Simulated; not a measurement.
The relaxed structure here is a generated cell of SiNi: the first start was made by placing the elements on the sites of a structure type, and the end was not matched to a known phase here, so it may be hypothetical. Known forms of SiNi include space group No. 62.

One stationary structure of SiNi. The numbers are results of PBEsol (plane waves to 420 eV, PAW, scalar-relativistic), not measurements.

```
CELL_PARAMETERS angstrom
      3.69136     0.00000     0.00000
      0.00000     3.69136     0.00000
      0.00000     0.00000     4.82057
ATOMIC_POSITIONS crystal
  Si 0.00000 0.50000 0.00000
  Si 0.50000 0.00000 0.50000
  Ni 0.00000 0.00000 0.25000
  Ni 0.00000 0.00000 0.75000
```

Task: Determine the symmetry and give the standard cell with its independent sites.

Result: Space group P4₂/mmc (No. 131); a = 3.691 Å, b = 3.691 Å, c = 4.821 Å, α = 90.00°, β = 90.00°, γ = 90.00°

| atom | site | symmetry | x | y | z |
|---|---|---|---|---|---|
| Si | 2c | mmm. | 0.0000 | 0.5000 | 0.0000 |
| Ni | 2e | -4m2 | 0.0000 | 0.0000 | 0.2500 |

This is the AFLOW prototype AB_tP4_131_c_e (B17, as in PtS).

Task: Give the shortest distances between elements (the closest pairs, up to four, under 3.6 Å).

Result: Ni–Si 2.20 Å; Ni–Ni 2.41 Å; Si–Si 3.55 Å.

```yaml
volume_per_atom: 16.42 Å³
band_gap: zero (metallic)
Density of states at the Fermi level: about 0.42 states/eV/atom (0.05 eV Fermi–Dirac broadening, 13×13×10 k-mesh)
magnetic_moment: zero (the starting moments vanished)
```

No spin polarisation in the result: the starting moments vanished. A magnetic state may lie lower.

The run could not lose the symmetry of its start: the end is stationary, and may be a saddle point rather than a minimum.

All atoms sit on sites fixed by symmetry, so only the cell could relax.
